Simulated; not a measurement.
Is this Sn4F stable against decomposition?

Computed with DFT PBE, scalar-relativistic, plane waves, PAW. Settings: cutoff 420 eV, Γ-centred meshes spaced at most about 0.3 Å⁻¹, and about 0.25 Å⁻¹ or finer for metals (2π included), Gaussian smearing. No spin polarisation.

Formation energies are uncorrected and refer to the elements' standard structures at the same level (F₂ as a molecule). The references include grey tin.

Temperature and zero-point effects are left out.

The competitors are the elements and 4 reference phases of this chemical system (from databases or known types: Sn3F8, SnF2, SnF3, SnF4), relaxed at the same level; other known phases may be missing.

The candidate was reached from: random cell.

```yaml
crystal:
  lattice:
    - [5.05959, 0.00000, 0.00000]
    - [0.00000, 5.05959, 0.00000]
    - [0.00000, 0.00000, 5.05959]
  atoms:
    - { symbol: Sn, position: [0.00000, 0.50000, 0.50000] }
    - { symbol: Sn, position: [0.50000, 0.00000, 0.50000] }
    - { symbol: Sn, position: [0.50000, 0.50000, 0.00000] }
    - { symbol: Sn, position: [0.00000, 0.00000, 0.00000] }
    - { symbol: F, position: [0.50000, 0.50000, 0.50000] }
```

Task: Into what would it decompose?

Result: Its formation energy is -0.338 eV/atom. The lowest competing mixture at this composition is this:

```
phase          space group             source  share of atoms  ΔE_f (eV/atom)
   Sn                    -            element          0.7000           0.000
 SnF2  P2_12_12_1 (No. 19)  Materials Project          0.3000          -2.265
```

The mixture lies at -0.679 eV/atom, and the candidate lies 0.34 eV/atom above it. The candidate matches no cell in the subsets of the Crystallography Open Database and the Materials Project at hand. The margin is far too high for a likely synthesis.
